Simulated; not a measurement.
MoP:
```xyz
2
Lattice="3.2414 0.0000 0.0000 -1.6207 2.8071 0.0000 0.0000 0.0000 3.1940" Properties=species:S:1:pos:R:3 pbc="T T T"
Mo     0.0000     0.0000     0.0000
P      0.0000     1.8714     1.5970
```

Relaxed with PBE.

Problem. Decompose the optical modes at the zone centre into irreducible representations, and say which are infrared and Raman allowed.

Solution. Point group -6m2: Γ_opt = A2'' + E'. Infrared: A2'', E'. Raman: E'.

Problem. Assign frequencies (DFPT, PBE in a plane-wave PAW code).

Solution. A2'' 390, E' 398 cm⁻¹.

Space group P-6m2. Symmetry was held in the PBE relaxation; of distortions, only those at the zone centre were tested. No spin polarisation was allowed. As this level gives no gap, phonon frequencies hold no LO–TO term and depend on the k-mesh and smearing (Fermi–Dirac, 0.1 eV here).

Potentials: the later of the program's two PAW sets.
